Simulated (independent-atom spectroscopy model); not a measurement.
**Photoelectron survey of GaMo₄Se₄S₄**

Material: GaMo₄Se₄S₄, density 5.664 g/cm³ (from a DFT-relaxed cell). Simulated survey. Each area is atoms × Dirac-Hartree-Slater cross section × dipole angular factor (unpolarised light) × TPP-2M mean free path, with flat transmission and tabulated elemental binding energies, so there are no chemical shifts. The TPP-2M gap parameter is set to 0, which shortens the paths if the solid is an insulator. At this photon energy non-dipole terms are ignored and TPP-2M is extrapolated. Listed are full shells bound by more than 14 eV, with kinetic energy above 150 eV and area above 1 % of the strongest (a doublet is listed only if both partners pass the cuts on binding and kinetic energy, and then whole if its stronger partner passes 1 %); Auger lines and the 2s levels of N, O and F are left out, and shallow levels are bands in real solids.

Conditions: photon energy 9251.7 eV, 60° between source and analyser.

Peaks as binding energy (eV) (assignment, relative intensity): 35.5 (Mo 4p3/2, 2.8), 37.6 (Mo 4p1/2, 1.6), 63.2 (Mo 4s, 3.9), 159.5 (Ga 3s, 2.0), 160.7 (Se 3p3/2, 6.4), 166.5 (Se 3p1/2, 3.5), 227.9 (Mo 3d5/2, 2.5), 229.6 (Se 3s, 11.0), 230.9 (S 2s, 5.0), 231.1 (Mo 3d3/2, 1.8), 394.0 (Mo 3p3/2, 19.2), 411.6 (Mo 3p1/2, 10.9), 506.3 (Mo 3s, 21.9), 1116.4 (Ga 2p3/2, 6.5), 1143.2 (Ga 2p1/2, 3.6), 1299.0 (Ga 2s, 11.9), 1433.9 (Se 2p3/2, 40.3), 1474.3 (Se 2p1/2, 22.3), 1652.0 (Se 2s, 60.5), 2472.0 (S 1s, 58.3), 2520.0 (Mo 2p3/2, 100.0), 2625.0 (Mo 2p1/2, 56.3), 2866.0 (Mo 2s, 93.5).

Task: How do the shares of the listed intensity compare with the atomic fractions?

Result: Mo: 57.6 % of the intensity, 30.8 % of the atoms; Se: 26.4 % of the intensity, 30.8 % of the atoms; S: 11.6 % of the intensity, 30.8 % of the atoms; Ga: 4.4 % of the intensity, 7.7 % of the atoms. Subshell cross sections and mean free paths differ from peak to peak.
